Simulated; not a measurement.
## Does relaxation matter for the field gradients of KBr with Ba replacing K?

Start: a supercell of KBr (rock salt type, Fm-3m) built from an entry of the Crystallography Open Database (COD), with all atoms left at the host's positions.

```cif
data_K26BaBr27
_symmetry_space_group_name_H-M 'Fm-3m'
_symmetry_Int_Tables_number 225
_cell_length_a 19.8000
_cell_length_b 19.8000
_cell_length_c 19.8000
_cell_angle_alpha 90.000
_cell_angle_beta 90.000
_cell_angle_gamma 90.000
loop_
_atom_site_label
_atom_site_type_symbol
_atom_site_symmetry_multiplicity
_atom_site_Wyckoff_symbol
_atom_site_fract_x
_atom_site_fract_y
_atom_site_fract_z
Ba Ba 4 a 0.0000 0.0000 0.0000
K2 K 48 h 0.1667 0.1667 0.0000
K5 K 32 f 0.3333 0.1667 0.1667
K15 K 24 e 0.5000 0.5000 0.3333
Br28 Br 32 f 0.1667 0.1667 0.1667
Br30 Br 24 e 0.5000 0.5000 0.1667
Br32 Br 48 i 0.5000 0.3333 0.3333
Br41 Br 4 b 0.5000 0.5000 0.5000
```

One atom of each set is listed; the run and its k-mesh use a cell of 54 atoms with edges of 14.00, 14.00, 14.00 Å.

Level of theory: DFT, PBE, plane waves and PAW, scalar-relativistic, collinear spin, 420 eV cutoff, Γ-centred 2×2×2 k-points, Fermi–Dirac smearing 0.01 eV. Start moments as typed (μB): 1 on each Ba, none on the rest.

The largest force at the start is 0.23 eV/Å. Relaxing the ions at fixed cell moves them by 0.072 Å at most (atom 36, Br) and 0.043 Å rms.

```
site  moved (Å)             first shell before                   first shell after  V_zz before (10²¹ V/m²)  η before
  Ba      0.000                 6 Br at 3.30 Å                      6 Br at 3.23 Å                     0.00         –
  K2      0.070                 6 Br at 3.30 Å                 6 Br at 3.27–3.35 Å                    -0.22      0.04
 K15      0.017                 6 Br at 3.30 Å                 6 Br at 3.28–3.39 Å                     0.28      0.00
Br28      0.015                  6 K at 3.30 Å                  6 K at 3.29–3.30 Å                     0.39      0.00
Br30      0.072  5 K at 3.30 Å, 1 Ba at 3.30 Å  1 Ba at 3.23 Å, 5 K at 3.35–3.39 Å                     3.05      0.00
Br32      0.024                  6 K at 3.30 Å                  6 K at 3.27–3.30 Å                     0.55      0.45
```

Q: How do the gradients change?

A: 

```csv
site,V_zz after,η after,change of V_zz
Ba,0.00,–,0.00
K2,-0.26,0.18,-0.04
K15,0.44,0.00,+0.16
Br28,-0.16,0.00,-0.55
Br30,2.33,0.00,-0.72
Br32,-0.23,0.54,–
```

The largest change of V_zz along a kept axis is on Br30, from 3.05 to 2.33. In per cent, |V_zz| changes by -24 on Br (all sites that start above 2). V_zz changes sign on Br28 (same axis). On Br32 the largest principal value lies along another axis in the second run, so the two V_zz can't be compared directly. Other sites with |V_zz| of 0.02 or less aren't listed.

The defect repeats with the cell of 54 atoms, so it feels its images: sites between two images don't show the values beside a lone defect, and zeros or small values of η there can come from the images' arrangement. The defect cell has no gap above 0.1 eV on its mesh, so the values can hang on the smearing and the k-mesh. Without spin–orbit coupling (the program notes it for Ba) the gradients can shift by some per cent, and by up to a factor of two, as the program warns. The start moments die out, and the run ends without spin.
Before: The neighbours have not yet relaxed around the defect (largest force 0.23 eV/Å), so a real crystal will differ.
After: The relaxation keeps the site symmetry m-3m of the start, so the impurity can't leave its site; a distortion that would localise the partly filled state isn't explored.

Of two timed runs behind this (inputs of 54 atoms), the shorter took 2.9 min of wall time and the longer 3.9 min, on 4 threads of Arm Neoverse V2. Launch command: `dft run input.yaml --threads 4 --pin off --max-ram 10240MiB --backend cpu --events-out ev --progress --plain --runs-dir out`. The machines were shared, and the program was a development build.
